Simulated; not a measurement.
Zr₂CF₂:
```xyz
5
Lattice="3.3031 0.0000 0.0000 -1.6516 2.8606 0.0000 0.0000 0.0000 37.0000" Properties=species:S:1:pos:R:3 pbc="T T F"
F      0.0000     1.9071    15.9362
Zr     1.6516     0.9535    17.2690
C      0.0000     0.0000    18.5000
Zr     0.0000     1.9071    19.7310
F      1.6516     0.9535    21.0638
```
Free-standing layer in the xy plane with vacuum along z and no interaction between images.

Relaxed with PBE.

Q: All from plane-wave PAW PBE, unless another level is named. Give the highest zone-centre frequency.

A: 78.1 meV.

Q: Predict the dynamical stability at Γ.

A: no clearly imaginary mode.

Space group P-3m1 (M2XT2 MXene (fcc sites)-type). The layer was typed in or built on a layer type; whether it exists free-standing was not checked. The cell was relaxed with PBE under the symmetry of its start. No spin polarisation was allowed.

Potentials: the later of the program's two PAW sets.
